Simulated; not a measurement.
MgCu$_{4}$Sn in space group F-43m (No. 216; Cu on 16e, Sn on 4a, Mg on 4c) at seven volumes, r²SCAN (plane waves, PAW), atoms relaxed at each in a fixed cubic cell. One row is withheld.

```
V (Å³/atom)  P (GPa)
-----------  -------
12.946         13.77
13.373          8.34
13.800          3.80
14.227          0.00
14.653         -3.19
15.080         -5.85
15.507             ?
```

Problem. Fit the shown pressures and predict the withheld one.

Solution. Third-order Birch–Murnaghan: P = (3/2)B₀(x^(7/2) − x^(5/2))[1 + (3/4)(B′ − 4)(x − 1)] with x = (V₀/V)^(2/3). Least squares on the six rows gives V₀ = 14.227 Å³/atom, B₀ = 115.8 GPa, B′ = 4.89. At V = 15.507, x = 0.9442 and P = -8.09 GPa. The run itself gave -8.06 GPa.

The workflow started from an entry of the Crystallography Open Database (COD). Whether it is the stable phase at ambient conditions was not checked. The r²SCAN relaxation kept the symmetry of its start; whether a distortion lowers the energy is not shown. No spin polarisation was allowed. Spin–orbit coupling is left out wherever it is not named.

Potentials: the later of the program's two PAW sets.
